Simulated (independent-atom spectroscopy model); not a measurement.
MgV₅O₁₂: X-ray fluorescence

Material: MgV₅O₁₂, density 3.052 g/cm³ (from a DFT-relaxed cell). Calculated with the Sherman equation for a thick sample under monochromatic light: primary fluorescence only, ideal detector. Only a fixed set of main lines is modelled (Kα, Kβ; from Sc Lℓ, Lη, Lα, Lβ1-4,6,15, Lγ1-3; from Gd Mα and Mβ, which are rough), and Siegbahn partners within 80 eV are merged at their weighted mean. Lines under 1 keV or 0.3 % are left out.

Input settings:

```yaml
task: "xrf"
elements: ["Mg", "V", "O"]
counts: [1, 5, 12]
density: 3.052   # g/cm^3
photon_energy: 17.479   # keV
incidence_angle: 30   # deg
take_off_angle: 60   # deg
```

Conditions: 17.479 keV photons, incidence 30°, take-off 60° from the surface.

```
energy (keV)  assignment  relative intensity  depth (μm)
       4.950     V Kα1,2               100.0          27
       5.427     V Kβ1,3                15.9          33
```

The depth is the 1/e sampling depth of each line in this geometry.

No peak is listed for Mg, O: its lines are not excited, lie outside the range or fall under the cut.
